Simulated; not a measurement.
In DFT-PBE with PAW potentials, ZrSiS in the tetragonal phase (P4/nmm; S on 2c, Si on 2a, Zr on 2c) relaxes to a = 3.553 Å, c = 8.140 Å. Its formation energy from the elements is -1233 meV/atom, with no fitted shifts.

Electronic character: metallic (no gap).

The workflow started from an entry of the Crystallography Open Database (COD). Whether it is the stable phase at ambient conditions was not checked. Symmetry was held in the PBE relaxation; its stability against distortions is not shown here. No spin polarisation was allowed. The references are the lowest solids computed at this level, not always the standard phases. Spin–orbit coupling is left out wherever it is not named.

Potentials: the later of the program's two PAW sets.
